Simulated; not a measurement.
With r²SCAN (plane waves, PAW), ScS in the rock salt structure (Fm-3m) relaxes to a = 5.209 Å. Sc has 6 nearest neighbours from 2.60 Å (octahedral); S has 6 nearest neighbours from 2.60 Å (octahedral). Its formation energy from the elements is -2.13 eV/atom, with no fitted shifts.

Electronic character: metallic (no gap).

The first step of the workflow began from a Materials Project structure, measured or hypothetical; the Crystallography Open Database files this formula in space group No. 225, but the cells were not matched. Its standing as an ambient phase is unchecked. Symmetry was held in the r²SCAN relaxation; whether a distortion lowers the energy is not shown. No spin polarisation was allowed. With an odd number of electrons in the cell and no spin polarisation, the count alone makes it a metal. The references are the lowest solids computed at this level, not always the standard phases.

Potentials: the later of the program's two PAW sets.
